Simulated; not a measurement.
**Memo: Stopping power against signal size**

A room-temperature photon detector needs heavy atoms to stop the photon, a gap wide enough for low dark current and narrow enough for many carriers. The reference row is GaAs. Photon energy 122 keV. Assumed: pair-creation energy 2.8 E_g + 0.6 eV (Klein's empirical rule), Fano factor 0.1, photoelectric stopping ∝ Z⁴ per atom, which holds roughly here since the photon lies above the K edge of every element up to Bi. The spin–orbit shift found at the semilocal level is added to the hybrid gap.

Levels of theory: HSE06 gap: HSE06 on the r²SCAN cell, no spin–orbit coupling; spin–orbit shift: r²SCAN, with minus without spin–orbit coupling; Z_eff: fourth root of the mean Z⁴ of the formula; volume per atom: r²SCAN, relaxed cell. The D4 dispersion term is added in values of the rows CuI (P-3m1, hP4), Se.

Runs started from generated or typed cells of the structure named: Se; GaAs. Whether these are the forms stable at ambient conditions was not checked: CsGeI3 (R3m, hR5). CuI (P-3m1, hP4) is the layered β form, which in bulk is stable only at high temperature; at room temperature CuI is zinc blende. Spin–orbit coupling is left out unless named.

Model: gap = HSE06 + shift; w = 2.8 E_g + 0.6 eV; pairs = photon energy/w; width = 2.355 √(F w E); stopping per length ∝ Z_eff⁴/V.

CuI (P-3m1, hP4) has HSE06 gap 2.95 eV, spin–orbit shift −0.23 eV, Z_eff 45.5, volume per atom 26.55 Å³/atom. That gives E_g = 2.95 + (−0.23) = 2.720 eV; w = 2.8 × 2.720 + 0.6 = 8.216 eV; pairs: 122000/8.216 = 14800; Fano-limited width: 2.355 × √(0.1 × 8.216 × 122000) = 746 eV; relative stopping: (45.5/32.0)⁴ × 22.74/26.55 = 3.5.

CsGeI3 (R3m, hR5) has HSE06 gap 1.32 eV, spin–orbit shift −0.10 eV, Z_eff 51.0, volume per atom 44.23 Å³/atom. That gives E_g = 1.32 + (−0.10) = 1.220 eV; w = 2.8 × 1.220 + 0.6 = 4.016 eV; pairs: 122000/4.016 = 30400; Fano-limited width: 2.355 × √(0.1 × 4.016 × 122000) = 521 eV; relative stopping: (51.0/32.0)⁴ × 22.74/44.23 = 3.3.

GaAs (zinc blende), the reference, has HSE06 gap 1.36 eV, spin–orbit shift −0.10 eV, Z_eff 32.0, volume per atom 22.74 Å³/atom. That gives E_g = 1.36 + (−0.10) = 1.260 eV; w = 2.8 × 1.260 + 0.6 = 4.128 eV; pairs: 122000/4.128 = 29600; Fano-limited width: 2.355 × √(0.1 × 4.128 × 122000) = 528 eV; relative stopping: (32.0/32.0)⁴ × 22.74/22.74 = 1.00.

Se (trigonal Se type) has HSE06 gap 1.67 eV, spin–orbit shift −0.02 eV, Z_eff 34.0, volume per atom 27.51 Å³/atom. By the same steps, gap estimate 1.650 eV, pair energy 5.220 eV, pairs 23400, Fano-limited width 594 eV, relative stopping 1.05.

Ranking by relative stopping, highest first: CuI (P-3m1, hP4) (3.5 ± 0.70) ≈ CsGeI3 (R3m, hR5) (3.3 ± 0.66), Se (1.05 ± 0.21) ≈ GaAs (1.00 ± 0.20). The ± follows from allowances picked for this note (volume per atom 1 %, 20 % for the model), carried to first order and added in quadrature, each row's own inputs moving alone; ≈ joins neighbours closer than their two ± added in quadrature. 2 of the 3 others clearly beat the reference on this figure.

The trade-off between high relative stopping and low pair energy leaves these rows undominated: CsGeI3 (R3m, hR5) (3.3, 4.016); CuI (P-3m1, hP4) (3.5, 8.216). The reference is off the front.

Decision: CuI (P-3m1, hP4), CsGeI3 (R3m, hR5) cannot be told apart by relative stopping and share first place, and both are on the front. The CuI row is a high-temperature form, though, which leaves CsGeI3 as the choice for a room-temperature detector. This holds for the figure and assumptions above, and the caveats below decide whether it survives in a device.

Only gap estimates over 1.2 eV were drawn, for low dark current. Only the photoelectric part is compared; Compton scattering adds to the stopping, most in the lighter rows, and below a K edge the order can change altogether. Trapping and ion migration, which decide whether charge is collected, are not computed. Where several phases of a formula are at hand, those over 0.1 eV/atom above the lowest were not drawn (by r²SCAN where it compared them, else by the largest value; a layered or molecular lowest phase counts only with a dispersion term); other phases could lie lower still. Rows were sampled with a lean to familiar crystals, related or not, whatever their agreement with measurement; tables with many equal figures were not kept. Limits of the draw: gap of 1.2 to 4 eV, Z_eff over 30, shift under 0.8 eV; no unfamiliar magnets, and cubic perovskites only if shown or known to be stable. As a rule kept out of such tables: 4f compounds, open-shell compounds run without a Hubbard term, cells found unstable in the tests at hand, cells close to a higher symmetry, and runs set to a pressure or over 12 % in volume from the crystal's fullest run.
